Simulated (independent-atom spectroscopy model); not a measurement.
**Al₁₃Os₄: X-ray fluorescence**

Material: Al₁₃Os₄, density 7.127 g/cm³ (from a DFT-relaxed cell). Calculated with the Sherman equation for a thick sample under monochromatic light: primary fluorescence only, ideal detector. Only a fixed set of main lines is modelled (Kα, Kβ; from Sc Lℓ, Lη, Lα, Lβ1-4,6,15, Lγ1-3; from Gd Mα and Mβ, which are rough), and Siegbahn partners within 80 eV are merged at their weighted mean. Lines under 1 keV or 0.3 % are left out.

Conditions: 17.479 keV photons, incidence 60°, take-off 40° from the surface.

```tsv
energy (keV)	assignment	relative intensity	depth (μm)
1.909	Os Mα1,2	1.5	0.57
1.977	Os Mβ	0.46	0.51
7.822	Os Lℓ	3.8	4.5
8.904	Os Lα1,2	100.0	5.7
9.336	Os Lη	1.8	6.1
10.176	Os Lβ4	8.8	7.0
10.217	Os Lβ6	1.5	7.1
10.354	Os Lβ1	77.8	7.2
10.511	Os Lβ3	11.1	7.4
10.596	Os Lβ2,15	23.9	7.5
12.096	Os Lγ1	11.1	5.4
12.466	Os Lγ2,3	3.3	4.6
```

The depth is the 1/e sampling depth of each line in this geometry.

No peak is listed for Al: its lines are not excited, lie outside the range or fall under the cut.
